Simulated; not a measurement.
Data:

InGaAs$_{2}$:
```cif
data_As6Ga3In3
_chemical_formula_sum 'In3 Ga3 As6'
_space_group_name_H-M_alt 'R3m :H'
_space_group_IT_number 160
_space_group_name_Hall 'R 3 -2"'
_cell_length_a 4.16369
_cell_length_b 4.16369
_cell_length_c 20.47209
_cell_angle_alpha 90.000
_cell_angle_beta 90.000
_cell_angle_gamma 120.000
loop_
_atom_site_label
_atom_site_type_symbol
_atom_site_symmetry_multiplicity
_atom_site_Wyckoff_symbol
_atom_site_fract_x
_atom_site_fract_y
_atom_site_fract_z
_atom_site_occupancy
In1 In 3 a 0.00000 0.00000 0.37553 1
Ga1 Ga 3 a 0.00000 0.00000 0.87516 1
As1 As 3 a 0.00000 0.00000 0.99470 1
As2 As 3 a 0.00000 0.00000 0.50462 1
```
(The calculation used a cell of 4 atoms; values per cell refer to that cell.)

This is the r²SCAN-relaxed structure.

Task: All from r²SCAN (plane waves, PAW), unless another level is named. Predict the Bader charges.

Result: In +0.83, Ga +0.76, As -0.83 to -0.76 e.

The first step of the workflow began from a Materials Project structure, measured or hypothetical; the Crystallography Open Database copy checked does not list it. With In and Ga taken as one species the cell has the higher symmetry F-43m, so it may be an ordered model of a mixed-site phase. Its standing as an ambient phase is unchecked. The cell was relaxed with r²SCAN under the symmetry of its start; of distortions, only those at the zone centre were tested.

Potentials: the later of the program's two PAW sets.
